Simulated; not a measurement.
Polymorphs of BaF2, each relaxed with plane-wave PAW HSE06:

A: P6_3/mmc
a = 4.3908 Å, b = 4.3908 Å, c = 6.1815 Å, α = 90.00°, β = 90.00°, γ = 120.00°

```tsv
atom	site	symmetry	x	y	z
Ba	2c	-6m2	0.3333	0.6667	0.2500
F	2a	-3m.	0.0000	0.0000	0.0000
F	2d	-6m2	0.6667	0.3333	0.2500
```

B: fluorite (Fm-3m)
a = 6.207 Å, b = 6.207 Å, c = 6.207 Å, α = 90.00°, β = 90.00°, γ = 90.00°

| atom | site | symmetry | x | y | z |
|---|---|---|---|---|---|
| Ba | 4a | m-3m | 0.0000 | 0.0000 | 0.0000 |
| F | 8c | -43m | 0.2500 | 0.2500 | 0.2500 |

**Question.** Rank these by energy per atom at 0 K (lowest first), as HSE06 gives it.

**Answer.** B (+0 meV/atom), A (+135 meV/atom)

**Question.** Give each one's gap.

**Answer.** A 8.18 eV; B 8.74 eV.

Not the usual ambient phase: A. All cells were relaxed under the symmetry of their starts (and spin orders); stability against distortions was not tested throughout. Spin–orbit coupling is left out wherever it is not named.

Potentials: the later of the program's two PAW sets.
